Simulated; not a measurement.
GeTe (alpha-GeTe type, space group R3m)

```
GeTe
1.0
    4.22663     2.44024     7.27983
   -2.11331     1.22012     3.63992
    0.00000    -2.44024     3.63992
Ge Te
2 2
Direct
  0.11712   0.23423   0.23423
  0.61712   0.23423   0.23423
  0.38288   0.76577   0.76577
  0.88288   0.76577   0.76577
```

In this cell atom 3 (Te, nearest neighbour Ge at 2.852 Å; its periodic images, 4.2 Å or more away, move with it) is moved by s towards the nearest neighbour, unit vector (0.741, -0.428, 0.517); all other atoms and the cell stay fixed.

Level of theory: PBE (plane waves to 420 eV, PAW, scalar-relativistic). k mesh 4×8×8 (Γ-centred), Fermi-Dirac smearing 0.05 eV. Energies are smeared free energies. GeTe was relaxed with its symmetry unable to fall. Spin-orbit coupling is left out, though Te is heavy. ΔE is measured from the undisplaced structure.

| s (Å) | ΔE (meV/cell) |
|---|---|
| -0.290 | 123.3 |
| -0.232 | withheld |
| -0.174 | 48.5 |
| -0.116 | 22.9 |
| -0.058 | 6.2 |
| 0.000 | 0.0 |
| 0.058 | 6.0 |
| 0.116 | 26.7 |
| 0.174 | 64.6 |
| 0.232 | 123.1 |
| 0.290 | 206.1 |

Problem. Fit a polynomial form (powers 2, 3, 4) to the given rows and predict ΔE at s = -0.232.

Solution. Least squares on the 10 given rows: ΔE = (1810)·s² + (1684)·s³ + (1755)·s⁴, in meV/cell with s in Å; root-mean-square residual 0.57 meV/cell. At -0.232 the fit gives 81.5 meV/cell; the calculation gives 82.1 meV/cell, so the interpolation is off by -0.6 (-0.7 %). The quadratic term alone would give 97.4 meV/cell.

(For displaced atoms, the force is minus the slope of the energy, and its curvature is a force constant, which sets phonon frequencies.)
